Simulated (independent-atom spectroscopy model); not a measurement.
Photoelectron survey of Ti₃B₄

Material: Ti₃B₄, density 4.572 g/cm³ (from a DFT-relaxed cell). Simulated survey. Each area is atoms × Dirac-Hartree-Slater cross section × dipole angular factor (unpolarised light) × TPP-2M mean free path, with flat transmission and tabulated elemental binding energies, so there are no chemical shifts. The TPP-2M gap parameter is set to 0, which shortens the paths if the solid is an insulator. At this photon energy non-dipole terms are ignored and TPP-2M is extrapolated. Listed are full shells bound by more than 14 eV, with kinetic energy above 150 eV and area above 1 % of the strongest (a doublet is listed only if both partners pass the cuts on binding and kinetic energy, and then whole if its stronger partner passes 1 %); Auger lines and the 2s levels of N, O and F are left out, and shallow levels are bands in real solids.

Conditions: photon energy 2984.3 eV, 60° between source and analyser.

```tsv
binding energy (eV)	assignment	relative intensity
32.6	Ti 3p	15.3
58.7	Ti 3s	16.0
188.0	B 1s	11.3
453.8	Ti 2p3/2	78.3
460.2	Ti 2p1/2	40.8
560.9	Ti 2s	100.0
```
